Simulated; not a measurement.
The relaxed structure here is a generated cell of Ni: the first start was made by a random draw of sites in a space group, and the end was not matched to a known phase here, so it may be hypothetical. Known forms of Ni include space group No. 225.

A relaxed structure of Ni. Computed with PBE (plane waves to 420 eV, PAW, scalar-relativistic).

```xyz
3
Lattice="3.3987 0.0000 0.0000 0.0000 3.3987 0.0000 0.0000 0.0000 3.3987" Properties=species:S:1:pos:R:3 pbc="T T T"
Ni     0.0000     1.6994     1.6994
Ni     1.6994     0.0000     1.6994
Ni     1.6994     1.6994     0.0000
```

Question: Find the space group and the Wyckoff positions (tolerance 0.01 Å).

Answer: Space group Pm-3m (No. 221); a = b = c = 3.3987 Å, α = β = γ = 90.00°

| atom | site | symmetry | x | y | z |
|---|---|---|---|---|---|
| Ni | 3c | 4/mm.m | 0.0000 | 0.5000 | 0.5000 |

Question: Give the shortest distances between elements (the closest pairs, up to four, under 3.6 Å).

Answer: Ni–Ni 2.40 Å.

The volume per atom comes out as 13.09 Å³, the band gap comes out as no gap (metallic) and the density of states at the Fermi level is about 1.8 states/eV/atom (0.05 eV Fermi–Dirac broadening, 14×14×14 k-mesh). The magnetic moment is net 0.77 μB/atom, ferromagnetic.

Spin state reached: ferromagnetic (net 0.77 μB/atom), from parallel starting moments; other spin orders were not run from this start.

The run could not lose the symmetry of its start: the end is stationary, and may be a saddle point rather than a minimum.

All atoms sit on sites fixed by symmetry, so only the cell could relax.
